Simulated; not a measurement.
Input, command and steps of a relaxation.

```yaml
crystal:
  lattice:
    - [4.3581239307, 0.0, 0.0]
    - [0.0, 4.3581239307, 0.0]
    - [0.0, 0.0, 8.7246493756]
  atoms:
    - { symbol: Ca, position: [0.5, 0.0, 0.1531] }
    - { symbol: Ca, position: [0.0, 0.5, 0.8469] }
    - { symbol: Ga, position: [0.0, 0.0, 0.5] }
    - { symbol: Ga, position: [0.5, 0.5, 0.5] }
    - { symbol: Sn, position: [0.5, 0.0, 0.626] }
    - { symbol: Sn, position: [0.0, 0.5, 0.374] }
    - { symbol: H, position: [0.0, 0.0, 0.0] }
    - { symbol: H, position: [0.5, 0.5, 0.0] }
basis:
  ecutwfc: 420
kpoints:
  mp_grid: { grid: [4, 4, 2] }
hamiltonian:
  xc: pbe
scf:
  occupations: { method: gaussian, width: 0.1 }
  lower_state_search: "off"
output:
  forces: true
  stress: true
  eigenvalues: true
relax:
  adjacent_minimum: "off"
  f_tol: 0.04
  max_steps: 70
  cell: { stress_tol: 0.4 }
```

```bash
dft run input.yaml --threads 1 --pin off --max-ram 2560MiB --backend cpu --events-out ev --progress --plain --runs-dir out
```

Method: DFT PBE, scalar-relativistic, plane waves, PAW.

Of 9 frames 8 are shown, positions in Å and forces in eV/Å; the SCF threshold varies from step to step. Steps run on the plane waves of an earlier cell, with a Pulay correction in the pressure. The basis is chosen afresh for the last frame, the zero of the energies, and at times for earlier ones too; energy and pressure can step there, also at an unchanged geometry. Where two frames share a geometry here, they differ by under 2 meV/atom and 0.3 GPa.

```xyz
8
Lattice="4.3581 0.0000 0.0000 0.0000 4.3581 0.0000 0.0000 0.0000 8.7246" Properties=species:S:1:pos:R:3:forces:R:3 pbc="T T T" step=1 free_energy_over_end_meV_per_atom=465.96 pressure_GPa=12.46
Ca    2.1791    0.0000    1.3357    0.0000    0.0000   -0.4551
Ca    0.0000    2.1791    7.3889    0.0000    0.0000    0.4551
Ga    0.0000    0.0000    4.3623    0.0000    0.0000    0.0000
Ga    2.1791    2.1791    4.3623    0.0000    0.0000    0.0000
Sn    2.1791    0.0000    5.4616    0.0000    0.0000    5.1409
Sn    0.0000    2.1791    3.2630    0.0000    0.0000   -5.1409
H     0.0000    0.0000    0.0000    0.0000    0.0000    0.0000
H     2.1791    2.1791    0.0000    0.0000    0.0000    0.0000
8
Lattice="4.4373 0.0000 0.0000 0.0000 4.4373 0.0000 0.0000 0.0000 8.7531" Properties=species:S:1:pos:R:3:forces:R:3 pbc="T T T" step=2 free_energy_over_end_meV_per_atom=222.34 pressure_GPa=4.73
Ca    2.2187    0.0000    1.3093    0.0000    0.0000   -0.4996
Ca    0.0000    2.2187    7.4438    0.0000    0.0000    0.4996
Ga    0.0000    0.0000    4.3765    0.0000    0.0000    0.0000
Ga    2.2187    2.2187    4.3765    0.0000    0.0000    0.0000
Sn    2.2187    0.0000    5.6750    0.0000    0.0000    2.8317
Sn    0.0000    2.2187    3.0781    0.0000    0.0000   -2.8317
H     0.0000    0.0000    0.0000    0.0000    0.0000    0.0000
H     2.2187    2.2187    0.0000    0.0000    0.0000    0.0000
8
Lattice="4.4319 0.0000 0.0000 0.0000 4.4319 0.0000 0.0000 0.0000 8.7879" Properties=species:S:1:pos:R:3:forces:R:3 pbc="T T T" step=3 free_energy_over_end_meV_per_atom=92.64 pressure_GPa=1.00
Ca    2.2160    0.0000    1.2412    0.0000    0.0000   -0.5770
Ca    0.0000    2.2160    7.5467    0.0000    0.0000    0.5770
Ga    0.0000    0.0000    4.3940    0.0000    0.0000    0.0000
Ga    2.2160    2.2160    4.3940    0.0000    0.0000    0.0000
Sn    2.2160    0.0000    5.8956    0.0000    0.0000    1.7604
Sn    0.0000    2.2160    2.8923    0.0000    0.0000   -1.7604
H     0.0000    0.0000    0.0000    0.0000    0.0000    0.0000
H     2.2160    2.2160    0.0000    0.0000    0.0000    0.0000
8
Lattice="4.3728 0.0000 0.0000 0.0000 4.3728 0.0000 0.0000 0.0000 8.8546" Properties=species:S:1:pos:R:3:forces:R:3 pbc="T T T" step=4 free_energy_over_end_meV_per_atom=13.59 pressure_GPa=-0.68
Ca    2.1864    0.0000    1.1397    0.0000    0.0000   -0.3848
Ca    0.0000    2.1864    7.7148    0.0000    0.0000    0.3848
Ga    0.0000    0.0000    4.4273    0.0000    0.0000    0.0000
Ga    2.1864    2.1864    4.4273    0.0000    0.0000    0.0000
Sn    2.1864    0.0000    6.1380    0.0000    0.0000    0.5216
Sn    0.0000    2.1864    2.7166    0.0000    0.0000   -0.5216
H     0.0000    0.0000    0.0000    0.0000    0.0000    0.0000
H     2.1864    2.1864    0.0000    0.0000    0.0000    0.0000
8
Lattice="4.3169 0.0000 0.0000 0.0000 4.3169 0.0000 0.0000 0.0000 8.8221" Properties=species:S:1:pos:R:3:forces:R:3 pbc="T T T" step=5 free_energy_over_end_meV_per_atom=3.48 pressure_GPa=-0.10
Ca    2.1585    0.0000    0.9515    0.0000    0.0000    0.1745
Ca    0.0000    2.1585    7.8706    0.0000    0.0000   -0.1745
Ga    0.0000    0.0000    4.4111    0.0000    0.0000    0.0000
Ga    2.1585    2.1585    4.4111    0.0000    0.0000    0.0000
Sn    2.1585    0.0000    6.2393    0.0000    0.0000   -0.2667
Sn    0.0000    2.1585    2.5829    0.0000    0.0000    0.2667
H     0.0000    0.0000    0.0000    0.0000    0.0000    0.0000
H     2.1585    2.1585    0.0000    0.0000    0.0000    0.0000
8
Lattice="4.3319 0.0000 0.0000 0.0000 4.3319 0.0000 0.0000 0.0000 8.7825" Properties=species:S:1:pos:R:3:forces:R:3 pbc="T T T" step=6 free_energy_over_end_meV_per_atom=0.41 pressure_GPa=-0.18
Ca    2.1659    0.0000    1.0063    0.0000    0.0000    0.0027
Ca    0.0000    2.1659    7.7762    0.0000    0.0000   -0.0027
Ga    0.0000    0.0000    4.3912    0.0000    0.0000    0.0000
Ga    2.1659    2.1659    4.3912    0.0000    0.0000    0.0000
Sn    2.1659    0.0000    6.1774    0.0000    0.0000   -0.0457
Sn    0.0000    2.1659    2.6051    0.0000    0.0000    0.0457
H     0.0000    0.0000    0.0000    0.0000    0.0000    0.0000
H     2.1659    2.1659    0.0000    0.0000    0.0000    0.0000
8
Lattice="4.3379 0.0000 0.0000 0.0000 4.3379 0.0000 0.0000 0.0000 8.7030" Properties=species:S:1:pos:R:3:forces:R:3 pbc="T T T" step=7 free_energy_over_end_meV_per_atom=0.01 pressure_GPa=0.07
Ca    2.1689    0.0000    1.0023    0.0000    0.0000   -0.0049
Ca    0.0000    2.1689    7.7006    0.0000    0.0000    0.0049
Ga    0.0000    0.0000    4.3515    0.0000    0.0000    0.0000
Ga    2.1689    2.1689    4.3515    0.0000    0.0000    0.0000
Sn    2.1689    0.0000    6.1173    0.0000    0.0000    0.0573
Sn    0.0000    2.1689    2.5856    0.0000    0.0000   -0.0573
H     0.0000    0.0000    0.0000    0.0000    0.0000    0.0000
H     2.1689    2.1689    0.0000    0.0000    0.0000    0.0000
8
Lattice="4.3382 0.0000 0.0000 0.0000 4.3382 0.0000 0.0000 0.0000 8.6730" Properties=species:S:1:pos:R:3:forces:R:3 pbc="T T T" step=9 free_energy_over_end_meV_per_atom=0.00 pressure_GPa=0.13
Ca    2.1691    0.0000    0.9987    0.0000    0.0000   -0.0003
Ca    0.0000    2.1691    7.6743    0.0000    0.0000    0.0003
Ga    0.0000    0.0000    4.3365    0.0000    0.0000    0.0000
Ga    2.1691    2.1691    4.3365    0.0000    0.0000    0.0000
Sn    2.1691    0.0000    6.1035    0.0000    0.0000    0.0322
Sn    0.0000    2.1691    2.5695    0.0000    0.0000   -0.0322
H     0.0000    0.0000    0.0000    0.0000    0.0000    0.0000
H     2.1691    2.1691    0.0000    0.0000    0.0000    0.0000
```

The start puts this composition into another compound's structure type, which needn't suit it. At the end the space group is P4/nmm (tolerance 0.05 Å).

It took 77 s on 1 thread of Arm Neoverse V1 (shared host), peak memory 0.44 GiB.

The k mesh is coarse.